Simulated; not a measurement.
MgF2:
```xyz
12
Lattice="4.9540 0.0000 0.0000 0.0000 4.9540 0.0000 0.0000 0.0000 4.9540" Properties=species:S:1:pos:R:3 pbc="T T T"
Mg     0.0000     2.4770     2.4770
Mg     2.4770     2.4770     0.0000
Mg     2.4770     0.0000     2.4770
Mg     0.0000     0.0000     0.0000
F      1.6849     0.7921     4.1619
F      3.2691     4.1619     0.7921
F      0.7921     4.1619     1.6849
F      4.1619     0.7921     3.2691
F      4.1619     1.6849     0.7921
F      0.7921     3.2691     4.1619
F      3.2691     3.2691     3.2691
F      1.6849     1.6849     1.6849
```

Relaxed with PBEsol.

**Question.** Decompose the optical modes at the zone centre into irreducible representations, and say which are infrared and Raman allowed.

**Answer.** Point group m-3: Γ_opt = Ag + 2Au + Eg + 2Eu + 3Tg + 5Tu. Infrared: Tu. Raman: Ag, Eg, Tg.

**Question.** Assign frequencies (DFPT, plane-wave PAW PBEsol; without the LO–TO term).

**Answer.** Tu 117, Ag 181, Tg 229, Au 232, Eu 254, Eg 273, Tu 275, Au 301, Tu 351, Tg 362, Tu 410, Tg 427, Eu 435, Tu 452 cm⁻¹.

Space group Pa-3. The workflow started from a Materials Project entry (that database holds measured and hypothetical structures alike); the Crystallography Open Database copy checked does not list it. It is not the phase usual at ambient conditions (space group No. 136). Symmetry was held in the PBEsol relaxation; whether a distortion lowers the energy is not shown.

Potentials: the later of the program's two PAW sets.
